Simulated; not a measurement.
In PBE in a plane-wave PAW code, Te$_{2}$Ru in the orthorhombic phase (Pnnm; Ru on 2a, Te on 4g) relaxes to a = 5.347 Å, b = 6.467 Å, c = 4.068 Å. Ru has 6 nearest neighbours from 2.65 Å (octahedral). Its formation energy from the elements is -313 meV/atom, with no fitted shifts.

The Kohn–Sham gap is 0.28 eV (indirect). The hole mass is 0.32, 0.32, 0.81 mₑ (principal values).

An equation-of-state fit gives a bulk modulus of 107 GPa.

The workflow started from an entry of the Crystallography Open Database (COD), which files this formula under 2 space groups. Its standing as an ambient phase is unchecked. The PBE relaxation kept the symmetry of its start; whether a distortion lowers the energy is not shown. The run is not spin-polarised. The references are the lowest solids computed at this level, not always the standard phases. Scalar-relativistic: spin–orbit coupling is off unless named, which matters more the heavier the elements.

Potentials: the later of the program's two PAW sets.
